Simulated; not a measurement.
The computed numbers are results of PBE, scalar-relativistic (no spin polarisation) in a plane-wave PAW code at 600 eV, Γ-centred 10×10×10 mesh, 0.05 eV Gaussian smearing; PAW files: the program's generated set soft_2.

A crystal of composition XB, relaxed at this level of theory, gives this pattern between 10° and 80°.

Cu Kα1 powder pattern (kinematic, no thermal factors).
2θ (°) (relative intensity): 23.43 (32), 23.55 (100), 33.46 (91), 41.40 (27), 47.92 (6), 48.12 (31), 48.18 (16), 54.07 (23), 54.24 (24), 65.15 (14), 65.36 (13), 70.31 (11), 70.46 (23), 75.06 (1), 75.50 (5), 79.95 (8)

Question: Which lattice and cell does the pattern come from?

Answer: Hexagonal, space group P-6m2 (No. 187), a = 4.358 Å, b = 4.358 Å, c = 3.793 Å, α = 90.00°, β = 90.00°, γ = 120.00°. The line positions fix the lattice at most, not the space group, and lines under 1 % of the strongest aren't listed; this is the group of the computed cell.

A compound XB has these computed properties.

* Band gap: zero (metallic)
* Density of states at the Fermi level: 0.78 states/(eV·atom)
* Bader charges: X 1.06; B -1.06 e
* Formation energy from the elements (0 K, uncorrected): 1.33 eV/atom (unstable against the elements)
* Bulk modulus (Birch–Murnaghan): 25 GPa
* Pressure derivative B0′: 3.4

Sites: X on 1a, B on 1f.

Question: Which element is X?
A. Fr
B. Ra
C. Ac
D. Th

Answer: B. X is Ra, so the compound is RaB.

The structure was built from a prototype; whether the compound forms in it isn't claimed.

No spin–orbit coupling, a notable omission for heavy elements. The cell is a metal with an odd number of electrons, and spin polarisation wasn't tried.

Wall-clock times with 2 atoms in the input, where recorded: PBE fixed-volume relaxation (7 runs), 16 to 25 s each; PBE single point, 33 s. They ran on 2 threads (processor not recorded). The times give a sense of scale, and aren't a controlled comparison. The program was a development build.
